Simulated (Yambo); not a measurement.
Yambo run on GeSi (wurtzite, space group P6_3mc, No. 186). The wavefunctions are PBE (stringent potentials; Quantum ESPRESSO, PseudoDojo norm-conserving, 124 Ry, scalar-relativistic) ones on a 3×3×2 mesh (26 occupied bands); a = b = 3.902 Å, c = 6.434 Å, α = β = 90.00°, γ = 120.00°.

Yambo input:

```
rim_cut
HF_and_locXC
RandQpts= 1000000
RandGvec= 1 Ry
EXXRLvcs= 124 Ry
VXCRLvcs= 496 Ry
% QPkrange
 1 | 1 | 26 | 27 |
 2 | 2 | 26 | 27 |
 5 | 5 | 26 | 27 |
 6 | 6 | 26 | 27 |
%
```

k points by index: 1 = Γ, 2 = A, 5 = K, 6 = H.

The o-*.hf file then holds:

```
#    K-point    Band    Eo [eV]    Ehf [eV]    Vxc [eV]    Vnlxc [eV]
#
    1    26    0.000000    -1.558400    -12.69861    -14.25701
    1    27    0.453685    4.695455    -11.35118    -7.109408
    2    26    -0.968957    -2.863968    -12.21395    -14.10896
    2    27    1.250685    5.719367    -11.40831    -6.939629
    5    26    -3.362648    -5.764477    -10.99939    -13.40121
    5    27    1.095787    4.818277    -8.910708    -5.188218
    6    26    -2.085876    -4.013077    -11.82530    -13.75250
    6    27    1.417258    5.453192    -10.75266    -6.716727
```
Exchange alone, without screening.

Spin-orbit coupling is not included.

Geometry relaxed with PBEsol.

The structure is a Materials Project entry; no match was found in the copy of COD used, and its stability was not checked.
